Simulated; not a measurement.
A bilayer cut from bulk TiS2 (CdI2 type), in the bulk's stacking and in-plane cell, with 15 Å of vacuum. The upper layer (atoms 4 to 6) slides over the lower.

```
CELL_PARAMETERS angstrom
      3.36059     0.00000     0.00000
      1.68029     2.91036     0.00000
      0.00000     0.00000    23.37827
ATOMIC_POSITIONS crystal
  S  0.66667 0.66667 0.31939
  Ti 0.00000 0.00000 0.38086
  S  0.33333 0.33333 0.44192
  S  0.66667 0.66667 0.55808
  Ti 0.00000 0.00000 0.61914
  S  0.33333 0.33333 0.68061
```

In-plane vectors a = (3.361, 0.000) Å, b = (1.680, 2.910) Å, area 9.78 Å². The shift is x·a + y·b, and the map repeats with period 1 in x and y. Atoms relax along the normal only. γ = [E(shift) − E(0)] / area.

These are PBE-D3(BJ) (plane waves to 420 eV, PAW, scalar-relativistic) values and carry that method's errors. k mesh 16×16×1 (Γ-centred), Fermi-Dirac smearing 0.05 eV. E is the zero-smearing estimate. At this level the bands of TiS2 touch or barely overlap. TiS2 is run without spin polarisation. TiS2 was relaxed with its symmetry unable to fall. γ is measured from zero shift. The last digit holds for this mesh only.

γ (mJ/m²), with x across and y down:

```
y \ x  0.000  0.167  0.333  0.500  0.667  0.833
-----  -----  -----  -----  -----  -----  -----
0.000      0     44    104    126    104     44
0.167     44     70     91     91     70     44
0.333    104     91     84     91    104    110
0.500    126     91     91    126    150    150
0.667    104     70    104    150    165    150
0.833     44     44    110    150    150    110
```

Q: Where does the grid have local minima besides zero shift?

A: (x, y) = (2/6, 2/6) at 84 mJ/m².

Q: Stepping between nearest grid points (6 neighbours each), what is the highest γ met on the easiest way from zero shift to the shift a?

A: 91 mJ/m².

(The slope of γ gives the shear force per area between the displaced halves; near zero shift its curvature is an elastic stiffness.)
